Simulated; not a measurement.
SiSe2 (SiS2 type, space group Ibam)

```
SiSe2
1.0
   -3.30744     5.63456     2.96628
    3.30744    -5.63456     2.96628
    3.30744     5.63456    -2.96628
Se Si
4 2
Cartesian
  2.05619   4.39667   0.00000
 -2.05619   4.39667   2.96628
  5.36364   1.23789   0.00000
  1.25125   1.23789   2.96628
  0.00000   0.00000   1.48314
  0.00000   0.00000   4.44942
```

In this cell atom 4 (Se, nearest neighbour Si at 2.302 Å; its periodic images, 5.9 Å or more away, move with it) is moved by u·(1.000, 0.000, 0.000) + v·(0.000, 1.000, 0.000); the rest is frozen.

Method: PBE (plane waves to 420 eV, PAW, scalar-relativistic, not spin-polarised even where bonds are stretched). k mesh 6×6×6 (Γ-centred), Fermi-Dirac smearing 0.05 eV. Stress and pressure are positive under compression. Points where atoms come too close for the PAW data are left out (x in tables, blank in figures). SiSe2 was relaxed with its symmetry unable to fall. SiSe2 is known in this chain structure, but PBE without a dispersion correction binds the chains too weakly, so this relaxed cell is larger than the measured one.

Q: Give the computed P (GPa) at all points of the grid u = -0.760, -0.380, 0.000, 0.380, 0.760 by v = -0.760, -0.380, 0.000, 0.380, 0.760.

A: P (GPa), with u across and v down:

```csv
v \ u,-0.760,-0.380,0.000,0.380,0.760
-0.760,x,16.6,6.9,1.1,-1.5
-0.380,16.8,9.4,3.2,-0.6,-2.3
0.000,7.0,3.2,0.0,-2.0,-2.8
0.380,1.2,-0.5,-2.0,-2.8,-3.0
0.760,-1.3,-2.1,-2.7,-2.9,-2.8
```

(For displaced atoms, the force is minus the slope of the energy, and its curvature is a force constant, which sets phonon frequencies.)
